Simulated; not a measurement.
Y$_{2}$N (anti-CdI2 type), relaxed and computed with several functionals (plane waves, PAW).

| functional | a (Å) | c (Å) | V (Å³/atom) | ΔH_f (eV/atom) | B₀ by P(V) fit (GPa) |
|---|---|---|---|---|---|
| PBEsol | 3.464 | 5.929 | 20.53 | -1.16 | 75.6 |
| r²SCAN | 3.515 | 5.963 | 21.27 | -1.20 | 77.3 |
| PBE | 3.511 | 5.975 | 21.26 | -1.04 | 72.3 |

Constructed cells (a structure type filled with these elements, in neither database checked): Y2N, anti-CdI2 type. All cells were relaxed under the symmetry of their starts (and spin orders); stability against distortions was not tested throughout. Named crystals with no word on spin ran without spin polarisation. Spin–orbit coupling is left out wherever it is not named.

Potentials: the earlier of the program's two PAW sets. The files were generated under PBE; for other functionals the program regenerates the frozen cores, and for LDA and PBEsol the local potential too.

The program is a plane-wave DFT code.

Formation energies count from the lowest solids of the elements computed at the same level, not from gases.
